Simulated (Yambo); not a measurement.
Yambo input for a free-standing MoS₂ monolayer (symmetry P-6m2, slab cell 16.1 Å high) (a = b = 3.154 Å, c = 16.100 Å, α = β = 90.00°, γ = 120.00°), on PBE (pw.x of Quantum ESPRESSO, ONCV potentials, no spin-orbit coupling) wavefunctions on a 24×24×1 mesh:

```
rim_cut
optics
chi
dipoles
kernel
RandQpts= 1000000
RandGvec= 2 Ry
CUTGeo= "slab z"
FFTGvecs= 30 Ry
Chimod= "HARTREE"
NGsBlkXd= 2 Ry
% QpntsRXd
 1 | 1 |
%
% BndsRnXd
 2 | 38 |
%
GrFnTpXd= "R"
% EnRngeXd
 0.0 | 20.0 | eV
%
% DmRngeXd
 0.2 | 0.2 | eV
%
CGrdSpXd= 50
ETStpsXd= 161
% LongDrXd
 1.0 | 0.0 | 0.0 |
%
```

First lines of the file o-*.alpha_q1_inv_rpa_dyson:

```
Polarizability  ( -<<X>> ) @ Q(1):   1.00000000     0.00000000     0.00000000    [q->0 direction]
#
# Polarizability units: length
#
# [ X ] Hartree size     :   57
# [GEN] GF Energies     : Perdew, Burke & Ernzerhof(X)+Perdew, Burke & Ernzerhof(C)
# [GEN] Green`s Function     : Retarded
#
# [GEN] Gauge     : Length
# [GEN] [r,Vnl] included     : yes
#
#    E[1] [eV]     Im(alpha)     Re(alpha)     Im(alpha_o)     Re(alpha_o)
#
     0.000000     0.25337E-11     13.04343     0.52572E-17     13.60596
     0.125000     0.059559     13.06159     0.062835     13.62511
     0.250000     0.120659     13.11652     0.127334     13.68303
     0.375000     0.184968     13.20958     0.195301     13.78121
     0.500000     0.254432     13.34317     0.268847     13.92222
     0.625000     0.331485     13.52088     0.350622     14.10995
     0.750000     0.419361     13.74785     0.444160     14.34997
     0.875000     0.522622     14.03121     0.554465     14.65002
     1.000000     0.648087     14.38084     0.689055     15.02084
     1.125000     0.806644     14.81047     0.859981     15.47741
     1.250000     1.017030     15.33916     1.088068     16.04058
     1.375000     1.314472     15.99257     1.412621     16.73841
     1.500000     1.771598     16.79817     1.914940     17.60063
     1.625000     2.541208     17.74094     2.766208     18.60807
     1.750000     3.821830     18.57745     4.185241     19.48186
     1.875000     5.363578     18.78795     5.870309     19.64428
     2.000000     6.321533     18.73174     6.902029     19.54399
     2.125000     7.317586     19.08782     8.007623     19.88178
     2.250000     8.342999     19.57461     9.162106     20.36823
     2.375000     9.869351     20.71333     10.97733     21.51989
     2.500000     12.88031     21.91049     14.52135     22.49018
     2.625000     17.61538     21.66227     19.75658     21.35295
     2.750000     22.53622     18.17597     24.17343     16.49888
     2.875000     24.54845     12.39338     24.74339     10.23189
     3.000000     23.63702     7.265028     22.60365     5.582950
     3.125000     20.95534     3.671953     19.25604     3.064672
     3.250000     17.86783     2.559841     16.39973     2.960966
     3.375000     16.21252     2.859762     15.25726     3.694228
     3.500000     15.87237     2.930024     15.32132     3.859772
     3.625000     15.77692     2.295198     15.45760     3.181471
     3.750000     15.28593     1.328982     15.04927     2.193337
```
(The file goes on to the top of the energy range; α is in bohr.) Convergence of the RPA response with its 24×24×1 mesh was not tested.

Geometry relaxed with PBE+D3(BJ).
